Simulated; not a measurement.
Q: Each is relaxed and computed with r²SCAN in a plane-wave PAW code. Which is the only metal?
A) LiNbO3, R3c (Li on 6a, Nb on 6a, O on 18b)
B) CsPH2O4, P2_1 (Pearson symbol mP16)
C) NbH, Cmme (Nb on 4g, H on 4a)
D) LiHS, Ama2 (Li on 4a, S on 4b, H on 4b)

A: C, NbH, Cmme (Nb on 4g, H on 4a). NbH: metal; LiNbO3: gap 4.00 eV (indirect); LiHS: gap 3.94 eV (direct); CsPH2O4: gap 5.97 eV (indirect). Standing as an ambient phase not checked: NbH, Cmme (Nb on 4g, H on 4a); LiHS, Ama2 (Li on 4a, S on 4b, H on 4b); CsPH2O4, P2_1 (Pearson symbol mP16). Unstable at this level: LiHS, Ama2 (Li on 4a, S on 4b, H on 4b). All cells were relaxed under the symmetry of their starts (and spin orders); stability against distortions was not tested throughout. Rows with no word on spin ran without spin polarisation. Scalar-relativistic: spin–orbit coupling is off unless named, which matters more the heavier the elements.

Potentials: the later of the program's two PAW sets.
